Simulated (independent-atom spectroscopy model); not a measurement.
## GaPt₃: ion backscattering

Material: GaPt₃, density 18.422 g/cm³ (from a cell in the Crystallography Open Database). Calculated for a thin film: kinematic factor at the mean atomic weight, Rutherford cross section in the laboratory frame with L'Ecuyer screening, area = atoms × cross section. Energy loss, isotope splitting and nuclear resonances are left out, resolution is ideal, and atoms about as light as the ion give no peak.

Input settings:

```yaml
task: "rbs"
elements: ["Ga", "Pt"]
counts: [1, 3]
density: 18.422   # g/cm^3
ion: "He"
ion_energy: 2.0   # MeV
scattering_angle: 170   # deg
```

Conditions: 2 MeV ⁴He ions, scattering angle 170°.

```csv
energy (keV),assignment,relative intensity,kinematic factor,cross section (b/sr)
1592,Ga,5.3,0.7960,1.25
1844,Pt,100.0,0.9218,7.87
```
